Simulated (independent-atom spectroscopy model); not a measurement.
Simulated ion backscattering from a thin film (Rutherford cross sections with L'Ecuyer screening, mean atomic weights, no energy loss or resonances); ideal resolution, and atoms about as light as the ion give no peak. Conditions: 2.3 MeV ⁴He ions, scattering angle 160°.

Q: Which composition gives this spectrum?

```
energy (keV)  relative intensity
         178                0.41
         735                 4.1
        1857               100.0
```

In this model the signal per atom, relative to the largest, is 0.00412 for the peak at 178, 0.0411 for the peak at 735, 1.00 for the peak at 1857.

A. Li₂Ge₂N
B. LiGeN
C. LiGe₂N₃
D. Li₂GeN₂

A: B. Assignments: 178 Li, 735 N, 1857 Ge. Intensity over signal per atom gives Li 0.41/0.00412 ≈ 100, N 4.1/0.0411 ≈ 100, Ge 100.0/1.00 ≈ 100, in the ratio 1 : 1 : 1.
